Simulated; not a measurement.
A run. Input:

Input:
```yaml
crystal:
  lattice:
    - [-3.1810036116, 3.1810036116, 6.2908001868]
    - [3.1810036116, -3.1810036116, 6.2908001868]
    - [3.1810036116, 3.1810036116, -6.2908001868]
  atoms:
    - { symbol: Cd, position: [0.0, 0.0, 0.0] }
    - { symbol: In, position: [0.5, 0.5, 0.0] }
    - { symbol: In, position: [0.25, 0.75, 0.5] }
    - { symbol: Te, position: [0.4089105091, 0.9040396604, 0.0406582328] }
    - { symbol: Te, position: [0.0959603396, 0.1366185724, 0.5048708487] }
    - { symbol: Te, position: [0.8633814276, 0.3682522764, 0.9593417672] }
    - { symbol: Te, position: [0.6317477236, 0.5910894909, 0.4951291513] }
kpoints:
  mp_grid: { grid: [6, 6, 6] }
  band_path:
    path:
      - [[0.0, 0.0, 0.0], [0.0, 0.0, 0.5], [0.25, 0.25, 0.25], [0.0, 0.5, 0.0], [0.0, 0.0, 0.0], [0.5, 0.5, -0.5], [0.313922912, 0.686077088, -0.313922912]]  # Γ-X-P-N-Γ-M-S
      - [[-0.313922912, 0.313922912, 0.313922912], [0.0, 0.0, 0.0]]  # S_0-Γ
      - [[0.0, 0.0, 0.5], [-0.127845824, 0.127845824, 0.5]]  # X-R
      - [[0.5, 0.5, -0.127845824], [0.5, 0.5, -0.5]]  # G-M
      - [VBM, CBM]
    npoints: 12
hamiltonian:
  xc: r2scan
  pseudopotentials: { paw: { folder: ./paw }, kind: paw }
scf:
  n_extra_bands: 14
  convergence: { dr2_threshold: 0.0000000001 }
  occupations: { method: fixed }
checkpoint: { write: static.run }
output:
  forces: true
  stress: true
  eigenvalues: true
  cutoff_correction: 700 eV
  dos:
    e_range: [-15.0, 12.0]
    de: 0.05
    nscf_kmesh: { grid: [9, 9, 9] }
    projected: { site_lists: { cell: [Cd, In, Te] } }
```

Output (shortened):

```
Pseudopotential: Cd, paw, valence charge 20
Pseudopotential: In, paw, valence charge 13
Pseudopotential: Te, paw, valence charge 16
Functional definition: r2SCAN
Crystal: 7 atoms, lattice volume = 254.621 Å³
Basis set: ecut = 500 eV, 6491 PW (Γ), exchange–correlation on 240×240×240 points (64 copies of the dense FFT grid, shifted against one another)
Bands: 69, of which v1, the nominal top of the filled ones, is band 55 counted from 1 (54 counted from 0)
Symmetry: 4 space group operations
Space group: I-4 (ITA 82), of the structure as read, at distance tolerance 6.3e-5 Å
k-points: 36 of 216 (time reversal used)
iter 1 solved again at ethr=1.04e-3 eV; its pass at ethr=3.10e-3 eV (dr2=1.14e0 eV) is discarded
SCF iter   1: F=—  HF=-47475.068559 eV  |F-HF|=—  |Δ(HF+E_count)|=         —  Δρ=2.39e-2  dr2=1.15e0  dr2_τ=2.49e-2  ethr=1.04e-3  ⟨swp⟩=1.0  Hψ=10712  notcnv=0  defer=337
preconditioner: auto → Resta (q_TF=auto, 2.372 Å⁻¹)
SCF iter   2: F=—  HF=-47475.131699 eV  |F-HF|=—  |Δ(HF+E_count)|=   6.31e-2  Δρ=1.23e-2  dr2=2.85e-1  dr2_τ=9.65e-3  ethr=1.04e-3  ⟨swp⟩=2.2  Hψ=2899  notcnv=0  defer=432
SCF iter   3: F=—  HF=-47475.197009 eV  |F-HF|=—  |Δ(HF+E_count)|=   6.53e-2  Δρ=3.92e-3  dr2=3.44e-2  dr2_τ=9.24e-4  ethr=2.59e-4  ⟨swp⟩=3.2  Hψ=3386  notcnv=0  defer=432
SCF iter   4: F=—  HF=-47475.202149 eV  |F-HF|=—  |Δ(HF+E_count)|=   5.14e-3  Δρ=7.00e-4  dr2=1.29e-3  dr2_τ=3.36e-5  ethr=3.13e-5  ⟨swp⟩=2.6  Hψ=4292  notcnv=0  defer=432
SCF iter   5: F=—  HF=-47475.202867 eV  |F-HF|=—  |Δ(HF+E_count)|=   7.18e-4  Δρ=2.33e-4  dr2=1.70e-4  dr2_τ=3.54e-6  ethr=1.17e-6  ⟨swp⟩=2.4  Hψ=4017  notcnv=0  defer=432
SCF iter   6: F=—  HF=-47475.202956 eV  |F-HF|=—  |Δ(HF+E_count)|=   8.86e-5  Δρ=4.86e-5  dr2=7.86e-6  dr2_τ=1.65e-7  ethr=1.54e-7  ⟨swp⟩=2.4  Hψ=4156  notcnv=0  defer=430
SCF iter   7: F=—  HF=-47475.203013 eV  |F-HF|=—  |Δ(HF+E_count)|=   5.77e-5  Δρ=1.74e-5  dr2=8.35e-7  dr2_τ=1.41e-8  ethr=7.14e-9  ⟨swp⟩=2.0  Hψ=3393  notcnv=0  defer=429
SCF iter   8: F=—  HF=-47475.203014 eV  |F-HF|=—  |Δ(HF+E_count)|=   1.21e-7  Δρ=3.90e-6  dr2=4.92e-8  dr2_τ=9.01e-10  ethr=7.59e-10  ⟨swp⟩=2.0  Hψ=3328  notcnv=0  defer=430
SCF iter  11: F=-47475.203014 eV  HF=-47475.203014 eV  |F-HF|=4.37e-11  |Δ(HF+E_count)|=  1.38e-10  Δρ=8.66e-8  dr2=3.37e-11  dr2_τ=6.78e-13  ethr=1.00e-12  ⟨swp⟩=18.5  Hψ=17174  notcnv=0
SCF 1 converged in 11 iterations: F = -47475.203014 eV  dr2 = 3.37e-11
NSCF: frozen V_eff on 36 k-points
NSCF: frozen V_eff on 36 k-points
NSCF: frozen V_eff on 32 k-points
NSCF: frozen V_eff on 6 k-points
NSCF: frozen V_eff on 5 k-points
NSCF: frozen V_eff on 3 k-points
NSCF: frozen V_eff on 3 k-points
NSCF: frozen V_eff on 3 k-points
NSCF: frozen V_eff on 125 k-points
NSCF: frozen V_eff on 105 k-points
SCF converged after 11 iterations
Free energy (F): -47475.203014 eV
Harris-Foulkes:  -47475.203014 eV  (|F-HF|=4.37e-11)
Internal energy: -47475.203014 eV  (E = F + TS)
E sigma→0 (E₀):  -47475.203014 eV
Estimated correction to a cutoff of 700 eV: -0.008999 eV
Fermi energy:    6.280349 eV
--- Per-component energies (eV) ---
  E_band       = -1902.654990
  E_kinetic    = 1561.351351
  E_local      = -14218.973575  (includes V_loc(G=0)·N_el)
  E_nonlocal   = 1041.596760
  E_hartree    = 6645.705922
  E_xc         = -860.734316
  E_vxc        = -835.000567  (∫ρ·V_xc dr)
  E_paw        = -31380.941345  (= ΣΔE_a)
  E_vpaw       = -2796.904935  (= ΣTr[D̂ρ^β])
  E_aug_tail   = -0.000045  (compensation charges beyond the density's cutoff)
  E_vtau       = 53.864100  (kinetic-family band-sum trace: ∫τ·v_τ [+ j·A + Jᵃ·Aᵃ] dr)
  E_ewald      = -10265.713595
  E_core_change = 2.505829  (= ΣΔE_core)
  E_smearing   =  0.000000  (= −TS)
  E_closure    =  0.000000  (closes the sum)
  Σ components = -47475.203014   (vs F -47475.203014, Δ=0.00e0)
  [band-id]    e_kinetic+e_local+e_nonlocal+2·e_hartree+e_vxc+e_vpaw+e_augmentation_tail+e_vtau = -1902.655066   (vs E_band -1902.654990, Δ=-7.60e-5)
--- Forces (eV/Å), atoms counted from 1 ---
  atom   1  Cd     0.00000000     0.00000000     0.00000000
  atom   2  In     0.00000000     0.00000000     0.00000000
  atom   3  In     0.00000000     0.00000000     0.00000000
  atom   4  Te    -0.00003369     0.00013788    -0.00018287
  atom   5  Te     0.00013788     0.00003369     0.00018287
  atom   6  Te     0.00003369    -0.00013788    -0.00018287
  atom   7  Te    -0.00013788    -0.00003369     0.00018287
  max |Σ_I F_I| component: 1.56e-17 eV/Å
--- Stress (GPa, compression-positive) ---
        0.001941       0.000000       0.000000
        0.000000       0.001941       0.000000
        0.000000       0.000000      -0.001305
  P = ⅓ Tr σ = 0.0009 GPa (0.009 kbar)
--- Band table (eV; the first three rows and the last of 36) ---
  k-point 0: bands = ["-98.6011", "-58.7485", "-58.7401", "-58.7401", "-30.5778", "-30.5775", "-30.5766", "-30.5766", "-30.5732", "-30.5729", "-30.5729", "-30.5728", "-30.5049", "-30.5044", "-30.5042", "-30.5042", "-30.4805", "-30.4800", "-30.4796", …
  k-point 1: bands = ["-98.6010", "-58.7485", "-58.7401", "-58.7401", "-30.5777", "-30.5774", "-30.5768", "-30.5767", "-30.5732", "-30.5729", "-30.5729", "-30.5728", "-30.5048", "-30.5044", "-30.5042", "-30.5042", "-30.4805", "-30.4799", "-30.4796", …
  k-point 2: bands = ["-98.6010", "-58.7485", "-58.7401", "-58.7401", "-30.5774", "-30.5773", "-30.5770", "-30.5769", "-30.5732", "-30.5730", "-30.5729", "-30.5727", "-30.5047", "-30.5044", "-30.5043", "-30.5043", "-30.4805", "-30.4799", "-30.4797", …
  k-point 35: bands = ["-98.6011", "-58.7485", "-58.7401", "-58.7401", "-30.5777", "-30.5776", "-30.5766", "-30.5766", "-30.5732", "-30.5729", "-30.5729", "-30.5727", "-30.5048", "-30.5045", "-30.5042", "-30.5042", "-30.4808", "-30.4798", "-30.4796", …
```

Cost: roughly 9 core-minutes on shared cores.

The first step of the workflow began from a Materials Project structure, measured or hypothetical; the Crystallography Open Database files this formula in space group No. 82, but the cells were not matched. Whether it is the stable phase at ambient conditions was not checked. The cell was relaxed with r²SCAN under the symmetry of its start; whether a distortion lowers the energy is not shown. Spin–orbit coupling is left out wherever it is not named.

Potentials: the earlier of the program's two PAW sets. The files were generated under PBE; for other functionals the program regenerates the frozen cores, and for LDA and PBEsol the local potential too.

The program is a plane-wave DFT code.
